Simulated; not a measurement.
The relaxed structure here is a generated cell of IrO2: the first start was made by a random draw of sites in a space group, and the end was not matched to a known phase here, so it may be hypothetical. Known forms of IrO2 include space group No. 136.

One stationary structure of IrO₂. Calculation: PBEsol (plane waves to 420 eV, PAW, scalar-relativistic).

```cif
data_Ir2O4
_chemical_formula_sum 'Ir2 O4'
_space_group_name_H-M_alt 'P 1'
_space_group_IT_number 1
_cell_length_a 6.09278
_cell_length_b 6.09278
_cell_length_c 6.09278
_cell_angle_alpha 137.609
_cell_angle_beta 137.609
_cell_angle_gamma 61.502
loop_
_space_group_symop_operation_xyz
  'x, y, z'
loop_
_atom_site_label
_atom_site_type_symbol
_atom_site_fract_x
_atom_site_fract_y
_atom_site_fract_z
_atom_site_occupancy
Ir1 Ir 0.00000 0.00000 0.00000 1
Ir2 Ir 0.75000 0.25000 0.50000 1
O1 O 0.37500 0.28611 0.41111 1
O2 O 0.87500 0.96389 0.58889 1
O3 O 0.03611 0.12500 0.41111 1
O4 O 0.71389 0.62500 0.58889 1
```

Problem. Find the space group and the Wyckoff positions (tolerance 0.01 Å).

Solution. Space group I4₁22 (No. 98); a = b = 4.4057 Å, c = 10.4722 Å, α = β = γ = 90.00°

```
atom  site  symmetry       x       y       z
----  ----  --------  ------  ------  ------
Ir      4a      2.22  0.0000  0.0000  0.0000
O       8f       .2.  0.1611  0.2500  0.1250
```

Problem. Give the shortest distances between elements (the closest pairs, up to four, under 3.6 Å).

Solution. Ir–O 1.85 Å; O–O 2.62 Å; Ir–Ir 3.42 Å.

| Property | Result |
|---|---|
| Volume per atom | 16.94 Å³ |
| Band gap | zero (metallic) |
| Density of states at the Fermi level | about 0.44 states/eV/atom (0.05 eV Fermi–Dirac broadening, 15×15×15 k-mesh) |

The calculation was run without spin polarisation, so a magnetic state was not tested. The d or f electrons are treated with no Hubbard U.

The run could not lose the symmetry of its start, so the end can be a saddle point.
